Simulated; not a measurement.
**CmC (WC-type structure)**

Method: PBE+U (U_eff = 4 eV on Cm 5f), scalar-relativistic; collinear spin; PAW, 420 eV, Γ-centred 10×10×10 mesh, 0.05 eV Gaussian smearing; PAW files: the program's generated set soft_2.

```
CELL_PARAMETERS angstrom
3.54151 0.00000 0.00000
-1.77075 3.06703 0.00000
0.00000 0.00000 3.23947
ATOMIC_POSITIONS crystal
Cm 0.00000 0.00000 0.00000
C 0.66667 0.33333 0.50000
```

The structure was built from a prototype; whether the compound forms in it isn't claimed.

The geometry is fixed. Moments are started on Cm in several ways. q is the propagation vector of an order in a doubled cell, in units of this cell's reciprocal vectors; doubled cells take an equivalent mesh or are counted from a ferromagnetic run in the same cell, unless said otherwise. Energies count from the first row, the state in which the cell was relaxed.

The starts:
- ferromagnetic
- no spin polarisation
- antiparallel, q = (0, 0, 1/2)
- antiparallel, q = (0, 1/2, 0)
- antiparallel, q = (0, 1/2, 1/2)

Q: Which start ends lowest?

A: Lowest: ferromagnetic.

| start | largest typed moment (μB) | ΔE (meV/atom) | gap on the mesh (eV) | P (GPa) | final spin moments (μB) |
| --- | --- | --- | --- | --- | --- |
| ferromagnetic | 7.17* | 0.0 | metal | 0.0 | Cm 6.52; C -0.77 |
| no spin polarisation | 0.00 | 3403.2 | metal | -10.5 | none |
| antiparallel, q = (0, 0, 1/2) | 6.00* | 61.7 | metal | 0.7 | Cm 6.60, -6.60 |
| antiparallel, q = (0, 1/2, 0) | 6.00* | 48.9 | metal | 0.4 | Cm 6.60, -6.60; C -0.31, 0.31 |
| antiparallel, q = (0, 1/2, 1/2) | 6.00* | 65.1 | metal | 0.7 | Cm 6.57, -6.57 |

A star marks runs that didn't start from the typed moments alone: they went on from the state of an earlier run.

The program noted a lower state or an instability beside: antiparallel, q = (0, 1/2, 0); antiparallel, q = (0, 1/2, 1/2). The lower rows of the table may be what it saw.

The moments on the other atoms differ between rows, so the energies hold more than the order of the magnetic atoms.

The atoms aren't at rest in: antiparallel, q = (0, 1/2, 0) (forces up to 0.22 eV/Å), so relaxing would lower that row.

The cell was relaxed in the state of the first row, and its shape doesn't suit: antiparallel, q = (0, 0, 1/2) (uneven stress of 2.1 GPa); antiparallel, q = (0, 1/2, 1/2) (uneven stress of 1.9 GPa).

The row without spin polarisation prices the pairing of the open shell's electrons, in one of several fillings that the shell can take under U, not a magnetic ordering energy.

Only orders that fit these small cells were tried, so the real crystal's order may be another.

With a Hubbard U or exact exchange the result depends on the state in which the open shell ends, and a lower one can't be excluded. Scalar-relativistic only: spin–orbit splittings of the heavy atoms' levels are missing. Site moments are of spin, integrated over atomic spheres.

Timing: 7 of the runs behind this (inputs of 2 to 4 atoms) took 17 to 71 s of wall time each (median 48 s), on 2 threads (processor not recorded). Of these: PBE+U fixed-volume relaxation (2 atoms), 40 s; PBE+U single point (5 runs, 2 to 4 atoms), 17 to 71 s each. This isn't a like-for-like benchmark. The program was a development build.
